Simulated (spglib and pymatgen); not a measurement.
Simulated powder pattern, Cu Kα, λ = 1.54184 Å (kinematic, ideal powder, no thermal factors, no anomalous dispersion; the 14 strongest lines at most, above 1 %, up to 2θ = 90°):

```
2θ (°)  I/Imax (%)
------  ----------
33.96          2.2
39.42          100
56.97           57
68.01          1.8
71.48           16
84.83          6.8
```

**Question.** To which candidate does the pattern belong?
A) CdF2, Fm-3m (No. 225), a = b = c = 5.4010 Å, α = β = γ = 90.00°
B) HgF2, Fm-3m (No. 225), a = b = c = 5.5564 Å, α = β = γ = 90.00°
C) BaF2, Fm-3m (No. 225), a = b = c = 6.2257 Å, α = β = γ = 90.00°
D) NaF, Fm-3m (No. 225), a = b = c = 4.5718 Å, α = β = γ = 90.00°

**Answer.** D, NaF, Fm-3m (No. 225), a = b = c = 4.5718 Å, α = β = γ = 90.00°

Other candidates: HgF2, DFT-relaxed, Materials Project mp-8177; BaF2, DFT-relaxed, Materials Project mp-1029; CdF2, DFT-relaxed, Materials Project mp-241.

The structure is the DFT-relaxed one (GGA, GGA+U or r2SCAN) of Materials Project entry mp-682. (spglib and pymatgen; tolerance 0.01 Å.)
